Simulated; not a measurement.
Relaxed-ion elastic tensor of Be$_{2}$C (fluorite or antifluorite type, space group No. 225) in GPa (Voigt order), LDA in a plane-wave PAW code; density 2.57 g/cm³, 6.48 Å³ per atom.

```
      1     2     3    4    5    6
-  ----  ----  ----  ---  ---  ---
1   608  21.5  21.5  0.0  0.0  0.0
2  21.5   608  21.5  0.0  0.0  0.0
3  21.5  21.5   608  0.0  0.0  0.0
4   0.0   0.0   0.0  225  0.0  0.0
5   0.0   0.0   0.0  0.0  225  0.0
6   0.0   0.0   0.0  0.0  0.0  225
```

Task: Is the crystal mechanically stable?

Result: Yes: the smallest eigenvalue of C is 225 GPa.

Task: Work out the Voigt, Reuss and Hill averages.

Result: K_V = 217, K_R = 217, K_H = 217; G_V = 252, G_R = 248, G_H = 250 GPa.

Task: Give Young's modulus, Poisson's ratio, Pugh's ratio and the universal anisotropy index.

Result: E = 9KG/(3K + G) = 542 GPa; ν = 0.08; K/G = 0.87 (brittle by the Pugh limit of 1.75); A_U = 5G_V/G_R + K_V/K_R − 6 = 0.08.

Task: Estimate the sound speeds and the Debye temperature.

Result: v_l = √((K + 4G/3)/ρ) = 14600 m/s, v_t = √(G/ρ) = 9880 m/s, mean 10800 m/s; Θ = (h/k)(3n/4πV)^(1/3) v_m = 1720 K.

Task: Give the Zener ratio and Young's modulus along [100], [110] and [111].

Result: A = 2C44/(C11 − C12) = 0.77; 1/E = S11 − 2(S11 − S12 − S44/2)Γ with Γ = 0, 1/4, 1/3 gives 606, 525, 502 GPa.

Space group Fm-3m (fluorite or antifluorite type). The cell was relaxed with LDA under the symmetry of its start.

Potentials: the earlier of the program's two PAW sets. The files were generated under PBE; for other functionals the program regenerates the frozen cores, and for LDA and PBEsol the local potential too.
